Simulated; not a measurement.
ZnSnN2 in space group R-3m (No. 166; Sn on 3a, Zn on 3b, N on 6c) at seven volumes, DFT-r²SCAN+D4 with PAW potentials, shape and atoms relaxed at each. One row is withheld.

```csv
V (Å³/atom),P (GPa),gap on the k-mesh (eV)
10.083,22.79,1.71
10.415,13.88,1.59
10.747,6.35,1.45
11.080,0.00,1.27
11.412,-5.35,1.03
11.745,?,?
12.077,-13.64,0.59
```

Fit the shown pressures and predict the withheld one.

P = (3/2)B₀(x^(7/2) − x^(5/2))[1 + (3/4)(B′ − 4)(x − 1)] with x = (V₀/V)^(2/3). Least squares on the six rows gives V₀ = 11.080 Å³/atom, B₀ = 194 GPa, B′ = 4.69. At V = 11.745, x = 0.9619 and P = -9.87 GPa. The run itself gave -9.86 GPa.

Do the same for the gap.

A parabola in y = ln(V/V₀) gives E_g = 1.26 + (-6.4)y + (-17)y² eV; at y = 0.0583 that is 0.83 eV. The run gave 0.80 eV.

The cell is a constructed one: a structure type filled with these elements; neither database checked (COD, Materials Project) lists it. Its standing as an ambient phase is unchecked. Symmetry was held in the r²SCAN+D4 relaxation; whether a distortion lowers the energy is not shown. Scalar-relativistic: spin–orbit coupling is off unless named, which matters more the heavier the elements.

Potentials: the earlier of the program's two PAW sets. The files were generated under PBE; for other functionals the program regenerates the frozen cores, and for LDA and PBEsol the local potential too.
